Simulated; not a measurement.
## Computed scan of one atom of the cell: ZrSe2 (CdI2 type)

ZrSe2 (CdI2 type)

```
CELL_PARAMETERS angstrom
      3.78852     0.00000     0.00000
     -1.89426     3.28095     0.00000
      0.00000     0.00000     6.18210
ATOMIC_POSITIONS crystal
  Zr 0.00000 0.00000 0.00000
  Se 0.33333 0.66667 0.25371
  Se 0.66667 0.33333 0.74629
```

Scan: atom 3 (Se, nearest neighbour Zr at 2.692 Å; its periodic images, 3.8 Å or more away, move with it) is displaced along Cartesian z, direction (0.000, 0.000, 1.000) in Cartesian axes, by s. The other atoms stay.

These are r2SCAN+rVV10 (plane waves to 500 eV, PAW, scalar-relativistic) values and carry that method's errors. k mesh 8×8×5 (Γ-centred), Fermi-Dirac smearing 0.05 eV. E stands for the smeared free energy. Compression counts positive. As the smearing reaches across the gap at some points, energies and forces of such displacements shift with the k mesh and the smearing. F∥ is the force on the atom along that direction. ZrSe2 is run without spin polarisation. ZrSe2 was relaxed with its symmetry unable to fall. ΔE is measured from the undisplaced structure.

```json
[
 {"s (Å)": "-0.810", "ΔE (meV/cell)": "2201", "P (GPa)": "-8.3", "F∥ (eV/Å)": "4.327"},
 {"s (Å)": "-0.648", "ΔE (meV/cell)": "1525", "P (GPa)": "-8.3", "F∥ (eV/Å)": "3.995"},
 {"s (Å)": "-0.486", "ΔE (meV/cell)": "920", "P (GPa)": "-7.4", "F∥ (eV/Å)": "3.419"},
 {"s (Å)": "-0.324", "ΔE (meV/cell)": "433", "P (GPa)": "-5.7", "F∥ (eV/Å)": "2.537"},
 {"s (Å)": "-0.162", "ΔE (meV/cell)": "113", "P (GPa)": "-3.3", "F∥ (eV/Å)": "1.371"},
 {"s (Å)": "0.000", "ΔE (meV/cell)": "0", "P (GPa)": "0.0", "F∥ (eV/Å)": "0.002"},
 {"s (Å)": "0.162", "ΔE (meV/cell)": "119", "P (GPa)": "4.1", "F∥ (eV/Å)": "-1.493"},
 {"s (Å)": "0.324", "ΔE (meV/cell)": "487", "P (GPa)": "8.9", "F∥ (eV/Å)": "-3.052"},
 {"s (Å)": "0.486", "ΔE (meV/cell)": "1107", "P (GPa)": "14.4", "F∥ (eV/Å)": "-4.593"},
 {"s (Å)": "0.648", "ΔE (meV/cell)": "1968", "P (GPa)": "20.4", "F∥ (eV/Å)": "-5.993"},
 {"s (Å)": "0.810", "ΔE (meV/cell)": "3032", "P (GPa)": "26.7", "F∥ (eV/Å)": "-7.076"}
]
```

Derived quantities:

```
Item                                                                                                                                               Result
--------------------------------------------------------  -----------------------------------------------------------------------------------------------
Energy at s = 0.810 Å                                                                                                                       3032 meV/cell
Force along the line at s = -0.810 Å                                                                                                            4.33 eV/Å
Symmetry of the curve                                                                                 not even: the positive side lies higher at ±0.810 Å
Shape of the curve                                                                         a single well with its minimum at or next to zero displacement
Force constant k = d²E/ds² at s = 0 (finite differences)                                                                                       8.91 eV/Å²
Harmonic estimate at the end of the scan                  ½ks² = 2922 meV/cell against the computed 3032 meV/cell, so the well is close to harmonic there
```

(For displaced atoms, the force is minus the slope of the energy, and its curvature is a force constant, which sets phonon frequencies.)
